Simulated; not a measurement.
Unnamed-code input:

Unnamed-code input:
```yaml
crystal:
  lattice:
    - [5.1238126709, 0.0, 0.0]
    - [-2.5619063354, 4.4373519372, 0.0]
    - [0.0, 0.0, 4.046158298]
  atoms:
    - { symbol: Ca, position: [0.0, 0.0, 0.0] }
    - { symbol: Cu, position: [0.3333333333, 0.6666666667, 0.0] }
    - { symbol: Cu, position: [0.6666666667, 0.3333333333, 0.0] }
    - { symbol: Cu, position: [0.5, 0.0, 0.5] }
    - { symbol: Cu, position: [0.5, 0.5, 0.5] }
    - { symbol: Cu, position: [0.0, 0.5, 0.5] }
kpoints:
  mp_grid: { grid: [16, 16, 18] }
hamiltonian:
  xc: pbe
  pseudopotentials: { kind: paw }
scf:
  occupations: { method: fermi_dirac, width: 0.1 }
elastic: { mode: relaxed_ion, stencil: two_point, amplitude: 0.005, f_tol: 0.0005 }
```

Output (shortened):

```
Pseudopotentials: kind: paw
Pseudopotential: Ca, paw, valence charge 10
Pseudopotential: Cu, paw, valence charge 19
Functional definition: PBE
Crystal: 6 atoms, lattice volume = 91.994 Å³
Basis set: ecut = 420 eV, 1783 PW (Γ), exchange–correlation on 72×72×60 points (8 copies of the dense FFT grid, shifted against one another)
Bands: 63, of which v1, the nominal top of the filled ones, is band 53 counted from 1 (52 counted from 0)
Symmetry: 24 space group operations
Space group: P6/mmm (ITA 191), of the structure as read, at distance tolerance 4.5e-5 Å
k-points: 300 of 4608
Initial wavefunctions: pseudopotential atomic-orbital guess
Eigensolver: davidson
Functional: x = pbe(κ = 0.804, μ = 0.2195149727645171), c = pbe(β = 0.06672455060314922)
all-band conjugate gradients solve this SCF's bands
SCF 1 converged in 11 iterations: F = -34943.556280 eV  dr2 = 6.77e-14
Crystal: 6 atoms, lattice volume = 91.534 Å³
Symmetry: 8 space group operations
k-points: 730 of 4608
Initial density: handed on by an earlier stage of this run
Initial wavefunctions: pseudopotential atomic-orbital guess (no wavefunctions were taken with the density)
SCF 2 converged in 16 iterations: F = -34943.555923 eV  dr2 = 2.00e-14
relax step   1: F+E_penalty+E_count = -34943.55592283 eV  Δ(F+E_penalty+E_count) = +0.000e0 eV  max|allowed force component| = 6.534e-3 eV/Å  Δτ_max = 0.0000 Å  (16 SCF iters, accepted)
density extrapolation: transplant  |δρ|_rms = 6.913e-2 e/Å³  SAD shift = 4.422e-3 e/Å³
Crystal: 6 atoms, lattice volume = 91.534 Å³
Initial wavefunctions: those handed on with the density
SCF 3 converged in 10 iterations: F = -34943.555929 eV  dr2 = 3.22e-14
relax step   2: F+E_penalty+E_count = -34943.55592890 eV  Δ(F+E_penalty+E_count) = -6.063e-6 eV  max|allowed force component| = 4.488e-3 eV/Å  Δτ_max = 0.0006 Å  (10 SCF iters, accepted)
density extrapolation: transplant  |δρ|_rms = 6.913e-2 e/Å³  SAD shift = 9.700e-3 e/Å³
Crystal: 6 atoms, lattice volume = 91.534 Å³
SCF 4 converged in 11 iterations: F = -34943.555934 eV  dr2 = 4.95e-14
relax step   3: F+E_penalty+E_count = -34943.55593432 eV  Δ(F+E_penalty+E_count) = -5.419e-6 eV  max|allowed force component| = 3.809e-6 eV/Å  Δτ_max = 0.0012 Å  (11 SCF iters, accepted)
Crystal: 6 atoms, lattice volume = 91.534 Å³
SCF 5 converged in 10 iterations: F = -34943.555934 eV  dr2 = 4.39e-17
Crystal: 6 atoms, lattice volume = 92.454 Å³
Basis set: ecut = 420 eV, 1799 PW (Γ), exchange–correlation on 72×72×60 points (8 copies of the dense FFT grid, shifted against one another)
SCF 6 converged in 16 iterations: F = -34943.554703 eV  dr2 = 1.64e-14
relax step   1: F+E_penalty+E_count = -34943.55470331 eV  Δ(F+E_penalty+E_count) = +0.000e0 eV  max|allowed force component| = 6.351e-3 eV/Å  Δτ_max = 0.0000 Å  (16 SCF iters, accepted)
density extrapolation: transplant  |δρ|_rms = 6.833e-2 e/Å³  SAD shift = 1.367e-2 e/Å³
Crystal: 6 atoms, lattice volume = 92.454 Å³
SCF 7 converged in 11 iterations: F = -34943.554714 eV  dr2 = 3.99e-14
relax step   2: F+E_penalty+E_count = -34943.55471434 eV  Δ(F+E_penalty+E_count) = -1.103e-5 eV  max|allowed force component| = 1.030e-4 eV/Å  Δτ_max = 0.0017 Å  (11 SCF iters, accepted)
Crystal: 6 atoms, lattice volume = 92.454 Å³
SCF 8 converged in 9 iterations: F = -34943.554714 eV  dr2 = 8.19e-14
density extrapolation: transplant  |δρ|_rms = 6.873e-2 e/Å³  SAD shift = 1.854e-2 e/Å³
Crystal: 6 atoms, lattice volume = 91.534 Å³
SCF 9 converged in 12 iterations: F = -34943.553973 eV  dr2 = 6.18e-15
density extrapolation: first-order (α = -2.000)  |δρ|_rms = 6.873e-2 e/Å³  SAD shift = 1.840e-2 e/Å³
Crystal: 6 atoms, lattice volume = 92.454 Å³
Basis set: ecut = 420 eV, 1807 PW (Γ), exchange–correlation on 72×72×60 points (8 copies of the dense FFT grid, shifted against one another)
SCF 10 converged in 9 iterations: F = -34943.556057 eV  dr2 = 1.13e-14
Crystal: 6 atoms, lattice volume = 91.994 Å³
Basis set: ecut = 420 eV, 1789 PW (Γ), exchange–correlation on 72×72×60 points (8 copies of the dense FFT grid, shifted against one another)
Symmetry: 4 space group operations
k-points: 1234 of 4608
SCF 11 converged in 12 iterations: F = -34943.555967 eV  dr2 = 3.99e-15
relax step   1: F+E_penalty+E_count = -34943.55596712 eV  Δ(F+E_penalty+E_count) = +0.000e0 eV  max|allowed force component| = 2.633e-4 eV/Å  Δτ_max = 0.0000 Å  (12 SCF iters, accepted)
Crystal: 6 atoms, lattice volume = 91.994 Å³
SCF 12 converged in 9 iterations: F = -34943.555967 eV  dr2 = 3.13e-14
Crystal: 6 atoms, lattice volume = 91.994 Å³
SCF 13 converged in 12 iterations: F = -34943.555967 eV  dr2 = 4.69e-15
relax step   1: F+E_penalty+E_count = -34943.55596712 eV  Δ(F+E_penalty+E_count) = +0.000e0 eV  max|allowed force component| = 2.633e-4 eV/Å  Δτ_max = 0.0000 Å  (12 SCF iters, accepted)
Crystal: 6 atoms, lattice volume = 91.994 Å³
SCF 14 converged in 9 iterations: F = -34943.555967 eV  dr2 = 3.15e-14
SCF converged after 11 iterations
Free energy (F): -34943.556280 eV
Harris-Foulkes:  -34943.556280 eV  (|F-HF|=0.00e0)
Internal energy: -34943.479896 eV  (E = F + TS)
E sigma→0 (E₀):  -34943.518088 eV
Entropy (-TS):   -0.076384 eV (-12.731 meV/atom)
Fermi energy:    13.069941 eV
--- Per-component energies (eV) ---
  E_band       = -2240.148336
  E_kinetic    = 1777.639953
  E_local      = -25430.056887  (includes V_loc(G=0)·N_el)
  E_nonlocal   = 2007.868929
  E_hartree    = 11235.596178
  E_xc         = -584.399750
  E_vxc        = -748.073288  (∫ρ·V_xc dr)
  E_paw        = -9169.838544  (= ΣΔE_a)
  E_vpaw       = -2318.720907  (= ΣTr[D̂ρ^β])
  E_aug_tail   = 0.001496  (compensation charges beyond the density's cutoff)
  E_ewald      = -14780.291270
  E_smearing   = -0.076384  (= −TS)
  E_closure    =  0.000000  (closes the sum)
  Σ components = -34943.556280   (vs F -34943.556280, Δ=0.00e0)
--- Forces (eV/Å), atoms counted from 1 ---
  atom   1  Ca     0.00000000     0.00000000     0.00000000
  atom   2  Cu     0.00000000     0.00000000     0.00000000
  atom   3  Cu     0.00000000     0.00000000     0.00000000
  atom   4  Cu     0.00000000     0.00000000     0.00000000
  atom   5  Cu     0.00000000     0.00000000     0.00000000
  atom   6  Cu     0.00000000     0.00000000     0.00000000
  max |Σ_I F_I| component: 3.47e-18 eV/Å
--- Stress (GPa, compression-positive) ---
       -0.216913       0.000000       0.000000
        0.000000      -0.216913       0.000000
        0.000000       0.000000       0.356553
  P = ⅓ Tr σ = -0.0258 GPa (-0.258 kbar)
  The stress holds the Pulay correction. Without it, at fixed plane waves, as pw.x and ABINIT print it: P = -0.0976 GPa
  The stress includes an estimate of the error left by incomplete SCF convergence (largest component 0.0000 GPa).
--- Band table (eV; the first three rows and the last of 300) ---
  k-point 0: bands = ["-99.6163", "-99.6141", "-99.5786", "-99.5735", "-99.5735", "-57.0373", "-57.0000", "-56.9916", "-56.9825", "-56.9825", "-56.9797", "-56.9797", "-56.9522", "-56.9522", "-56.9445", "-56.9445", "-56.9229", "-56.9116", "-56.9116", …
  k-point 1: bands = ["-99.6163", "-99.6141", "-99.5787", "-99.5736", "-99.5736", "-57.0366", "-57.0046", "-56.9870", "-56.9823", "-56.9823", "-56.9808", "-56.9808", "-56.9512", "-56.9512", "-56.9447", "-56.9447", "-56.9237", "-56.9117", "-56.9117", …
  k-point 2: bands = ["-99.6162", "-99.6141", "-99.5788", "-99.5736", "-99.5736", "-57.0344", "-57.0116", "-56.9834", "-56.9834", "-56.9816", "-56.9816", "-56.9799", "-56.9485", "-56.9485", "-56.9451", "-56.9451", "-56.9259", "-56.9119", "-56.9119", …
  k-point 299: bands = ["-99.6145", "-99.6144", "-99.5771", "-99.5766", "-99.5735", "-57.0197", "-57.0165", "-57.0005", "-56.9916", "-56.9898", "-56.9729", "-56.9465", "-56.9451", "-56.9427", "-56.9409", "-56.9365", "-56.9319", "-56.9289", "-56.9215", …
  band table: 63 of 63 bands, residual norms ≤ 1.0e-3 eV
--- Elastic constants: 3 strain directions × 2 members + reference (group order 24) ---
  dense FFT box of the reference and of every strained cell: 36×36×30
  strains applied: 11, 33, 23; error gains …
  C = ∂σ_k/∂η_j (tension-positive GPa; Voigt order 11 22 33 23 13 12):
       133.016     59.811     65.997      0.000      0.000      0.000
        59.811    133.016     65.997      0.000      0.000      0.000
        66.562     66.562    175.596      0.000      0.000      0.000
         0.000      0.000      0.000     43.281      0.000      0.000
         0.000      0.000      0.000      0.000     43.281      0.000
         0.000      0.000      0.000      0.000      0.000     36.602
  reference stress σ⁰ (GPa):      0.217      0.217     -0.357      0.000      0.000      0.000
  moduli (Voigt/Reuss/Hill, GPa): K = 91.82/89.90/90.86   G = 41.25/40.71/40.98   E = 106.87   ν = 0.304
  mechanically stable: yes (min eigenvalue of sym C = 36.60 GPa)
  strain η (Voigt 11):  stress-route row diagonal C_11 = 133.02 GPa, energy-path curvature d²(F+E_count+ΔE)/dδ²/Ω₀ = 133.04 GPa
         δ    σ_11 (GPa)             F (eV)   n_scf  n_hpsi   n_pw
    -5.000e-3      -0.4609      -34943.5559343      10  884039   1814   relax 3 steps, max|allowed force component| 3.81e-6 eV/Å
     5.000e-3       0.8693      -34943.5547143       9  746052   1828   relax 2 steps, max|allowed force component| 1.03e-4 eV/Å
  strain η (Voigt 33):  stress-route row diagonal C_33 = 175.60 GPa, energy-path curvature d²(F+E_count+ΔE)/dδ²/Ω₀ = 175.61 GPa
         δ    σ_33 (GPa)             F (eV)   n_scf  n_hpsi   n_pw
    -5.000e-3      -1.2497      -34943.5539732      12  436663   1810   relax 0 steps, max|allowed force component| 4.63e-18 eV/Å
     5.000e-3       0.5063      -34943.5560574       9  343204   1831   relax 0 steps, max|allowed force component| 1.70e-17 eV/Å
  strain η (Voigt 23):  stress-route row diagonal C_44 = 43.28 GPa, energy-path curvature d²(F+E_count+ΔE)/dδ²/Ω₀ = 43.33 GPa
         δ    σ_23 (GPa)             F (eV)   n_scf  n_hpsi   n_pw
    -5.000e-3      -0.2164      -34943.5559671       9  1260372   1823   relax 1 steps, max|allowed force component| 2.63e-4 eV/Å
     5.000e-3       0.2164      -34943.5559671       9  1260880   1823   relax 1 steps, max|allowed force component| 2.63e-4 eV/Å
```

Cost: about 50 core-minutes (a rough figure) on shared cores.

The first step of the workflow began from a Materials Project structure, measured or hypothetical; the Crystallography Open Database copy checked does not list it. Whether it is the stable phase at ambient conditions was not checked. The cell was relaxed with PBE under the symmetry of its start; of distortions, only those at the zone centre were tested. No spin polarisation was allowed. As this level gives no gap, shear constants depend on the k-mesh and smearing (Fermi–Dirac, 0.1 eV here). Axis ratios of metals converge slowly with the k-mesh, so a and c are less sure than the volume. On the denser mesh and wider smearing of the elastic run this cell carries a stress of 0.4 GPa.

Potentials: the later of the program's two PAW sets.

The unnamed code is a plane-wave DFT program.
